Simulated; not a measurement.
KAlH4 in space group I4_1/a (No. 88; K on 4b, H on 16f, Al on 4a) at seven volumes, LDA (plane waves, PAW), shape and atoms relaxed at each. One row is withheld.

```csv
V (Å³/atom),P (GPa),gap on the k-mesh (eV)
12.187,2.33,4.26
12.589,1.39,4.27
12.991,0.63,4.29
13.393,-0.01,4.31
13.794,?,?
14.196,-1.02,4.35
14.598,-1.41,4.37
```

**Question.** Fit the shown pressures and predict the withheld one.

**Answer.** P = (3/2)B₀(x^(7/2) − x^(5/2))[1 + (3/4)(B′ − 4)(x − 1)] with x = (V₀/V)^(2/3). Least squares on the six rows gives V₀ = 13.381 Å³/atom, B₀ = 19.9 GPa, B′ = 4.78. At V = 13.794, x = 0.9799 and P = -0.56 GPa. The run itself gave -0.61 GPa.

**Question.** Do the same for the gap.

**Answer.** A parabola in y = ln(V/V₀) gives E_g = 4.31 + (0.6)y + (1)y² eV; at y = 0.0304 that is 4.33 eV. The run gave 4.35 eV. Cell shapes were relaxed only to a stress tolerance of 0.05 GPa, and the withheld cell kept nearly its starting c/a, off the trend of the others. Its small misses in pressure and gap may therefore come from incomplete relaxation, not from the physics.

The workflow started from an entry of the Crystallography Open Database (COD), which files this formula under 2 space groups. Whether it is the stable phase at ambient conditions was not checked. The cell was relaxed with LDA under the symmetry of its start; phonons on a q-mesh show no instability.

Potentials: the later of the program's two PAW sets.
